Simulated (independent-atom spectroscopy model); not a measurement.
## X-ray reflectivity of GaN / ZnO / Sc / Cr / MgO

Model calculation of the specular X-ray reflectivity by Parratt recursion with Névot-Croce roughness and Henke factors; no beam divergence or background; θ is the grazing angle of incidence, not 2θ. Photon energy 8047.8 eV; layers from the top.

```
layer  density (g/cm³)  thickness (nm)  roughness of its top (nm)
  GaN              5.3            35.4                       0.96
  ZnO             5.33            41.5                       0.39
   Sc             2.74            53.7                       0.27
   Cr              6.9               2                        0.4
  MgO             3.58       substrate                       0.21
```

```csv
θ (°),log₁₀ R
0.06,0.00
0.07,0.00
0.08,-0.01
0.09,-0.01
0.1,-0.01
0.11,-0.01
0.12,-0.01
0.13,-0.01
0.14,-0.01
0.15,-0.01
0.16,-0.01
0.17,-0.01
0.18,-0.01
0.19,-0.02
0.2,-0.02
0.21,-0.02
0.22,-0.02
0.23,-0.02
0.24,-0.02
0.25,-0.03
0.26,-0.03
0.27,-0.03
0.28,-0.04
0.29,-0.05
0.3,-0.07
0.31,-0.12
0.32,-0.57
0.33,-0.54
0.34,-0.66
0.35,-0.78
0.36,-1.33
0.37,-0.90
0.38,-0.96
0.39,-1.84
0.4,-1.05
0.41,-1.31
0.42,-1.46
0.43,-2.16
0.44,-1.37
0.45,-1.25
0.46,-2.35
0.47,-1.74
0.48,-1.68
0.49,-1.81
0.5,-1.62
0.51,-2.55
0.52,-1.92
0.53,-1.55
0.54,-2.14
0.55,-2.49
0.56,-2.21
0.57,-2.79
0.58,-1.81
0.59,-1.81
0.6,-3.10
0.61,-2.22
0.62,-2.08
0.63,-2.90
0.64,-2.28
0.65,-2.35
```

The reflectivity stays below one half from 0.32° on. Away from its ends the grid shows 11 minima deeper than 0.02 in log₁₀ R, and log₁₀ R is -2.4 at 0.65°. Above the critical angle this step would barely resolve the fastest fringes.
